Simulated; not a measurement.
Li$_{3}$N (P6/mmm), relaxed and computed with several functionals (plane waves, PAW). Much of their spread follows the volume that each gives.

```
functional  V (Å³/atom)  highest Γ mode, no LO–TO term (cm⁻¹)
----------  -----------  ------------------------------------
r²SCAN            10.88                                   682
LDA               10.29                                   710
PBEsol            10.83                                   679
PBE               11.05                                     ?
```

### Question
Fit a straight line to ln ω against ln V and predict the withheld value.

### Answer
Least squares on the 3 shown rows: ln ω = -0.78 × ln V + (8.383), with a scatter below 1 %. For PBE this gives 671. The run itself gave 667, slightly below the line.

Unstable at this level: Li3N, P6/mmm (Li on 1b, Li on 2c, N on 1a) with LDA; Li3N, P6/mmm (Li on 1b, Li on 2c, N on 1a) with PBEsol; Li3N, P6/mmm (Li on 1b, Li on 2c, N on 1a) with PBE. All cells were relaxed under the symmetry of their starts (and spin orders); stability against distortions was not tested throughout.

Potentials: the later of the program's two PAW sets.

The program is a plane-wave DFT code.
